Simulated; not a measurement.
**Computed properties of W$_{3}$N**

W3N (A15 (Cr3Si type), Pm-3n), a = 4.8025 Å, b = 4.8025 Å, c = 4.8025 Å, α = 90.00°, β = 90.00°, γ = 90.00°.

Space group Pm-3n (No. 223), A15 (Cr3Si type); conventional cell a = 4.8025 Å, b = 4.8025 Å, c = 4.8025 Å, α = 90.00°, β = 90.00°, γ = 90.00°.

Method: r²SCAN (plane waves, PAW). Structure relaxed to zero pressure with the same functional. Other levels are named where they apply.

**Cell and energy**

```
Item                                                          Value
-----------------------------------------------------  ------------
Volume per atom                                            13.85 Å³
Density                                                 16.96 g/cm³
Formation energy from the elements (no fitted shifts)  1.36 eV/atom
```

**Electronic structure**

```
Quantity                                                                     Value
------------------------------------  --------------------------------------------
Electronic character                                             metallic (no gap)
Density of states at the Fermi level  0.73 states/eV per atom (mean over ±0.08 eV)
Gap with spin–orbit coupling                                       none (metallic)
```

**Magnetism**

```
Quantity                                          Result
--------------  ----------------------------------------
Magnetic order  non-magnetic (starting moments vanished)
```

**Mechanics**

```
Property                                                                Value
-------------------------------------  --------------------------------------
Bulk modulus (Birch–Murnaghan fit)                                    262 GPa
Pressure derivative B′                                                    4.2
Elastic constants (relaxed ions, GPa)       C11 = 377, C12 = 203, C44 = -88.5
Mechanical stability                   unstable (C has a negative eigenvalue)
```

**Charges**

```
Quantity                   Result
-------------  ------------------
Bader charges  W +0.36, N -1.09 e
```

The start of the workflow was typed in or built on a structure type; neither database checked (COD, Materials Project) lists it. The cell is hypothetical. Symmetry was held in the r²SCAN relaxation. The workflow began spin-polarised and lost its moments. Its formation energy is positive at this level, so it is unstable against separation into the elements. With C44 negative it is not metastable either: a shear lowers its energy. As this level gives no gap, shear constants depend on the k-mesh and smearing (Fermi–Dirac, 0.1 eV here). The references are the lowest solids computed at this level, not always the standard phases (solids in place of the gases). Spin–orbit coupling is left out wherever it is not named.

Potentials: the earlier of the program's two PAW sets. The files were generated under PBE; for other functionals the program regenerates the frozen cores, and for LDA and PBEsol the local potential too.
